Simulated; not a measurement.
**EuSb in the zincblende structure**

The computed numbers are results of PBE+U (U_eff = 6 eV on Eu 4f), scalar-relativistic (collinear spin) in a plane-wave PAW code at 420 eV, Γ-centred 8×8×8 mesh, 0.05 eV Gaussian smearing; PAW files: the program's generated set soft_2.

Space group F-43m (No. 216). a = 7.464 Å, b = 7.464 Å, c = 7.464 Å, α = 90.00°, β = 90.00°, γ = 90.00°
```tsv
atom	site	symmetry	x	y	z
Eu	4a	-43m	0.0000	0.0000	0.0000
Sb	4d	-43m	0.2500	0.2500	0.7500
```

The cell came from substitution into a structure type; no database entry of this phase was matched, which doesn't show that none exists.

Magnetic state: ferromagnetic, site spin moments Eu 7.01; Sb 0.45 μB.

The cell above was scaled in volume, its shape and atoms being fixed by the lattice's symmetry. Energies are counted from the cell above.

Cell and atoms are those of this level's equilibrium.

```
V (Å³/atom)  ΔE (meV/atom)  P (GPa)  largest moment (μB)
      49.13            9.7     1.16                 7.00
      49.91            5.0     0.81                 7.00
      50.95            1.2     0.39                 7.01
      51.99            0.0     0.01                 7.01
      53.03            1.2    -0.34                 7.01
      54.07            4.5    -0.65                 7.02
      55.63           13.0    -1.07                 7.02
      57.19           25.2    -1.42                 7.03
```

(1) What do the points give for the equilibrium volume, the bulk modulus and its pressure derivative (third-order Birch–Murnaghan)?

Answer:

(1) V0 = 51.98 Å³/atom, B0 = 18.2 GPa, B0′ = 4.0.

B0·V0 = 18.2 GPa × 51.98 Å³ = 5.89 eV/atom sets the scale: near the minimum ΔE ≈ ½ B0 V0 x², with x = V/V0 − 1, and a pressure of 0.18 GPa squeezes the volume by about 1 %. At the ends of the curve: x = −5.5 % predicts 8.8 meV/atom and the run gives 9.7; x = +10.0 % predicts 29.6 meV/atom and the run gives 25.2. The curve is steeper than the parabola on the compressed side and flatter on the expanded side: the bulk modulus rises with pressure.

No spin–orbit coupling, a notable omission for heavy elements. The run wasn't fully tested for a lower electronic state. Site moments are of spin, integrated over atomic spheres. The moments were started parallel, and the real magnetic order may be another.

Timing: 8 of the runs behind this (inputs of 2 atoms) took 17 to 52 s of wall time each (median 17 s), on 2 threads of Arm Neoverse V1. Launch command: `dft run input.yaml --threads 2 --pin off --max-ram 2662MiB --backend cpu --events-out ev --progress --plain --runs-dir out`. The hosts were shared with other jobs. The program was a development build.
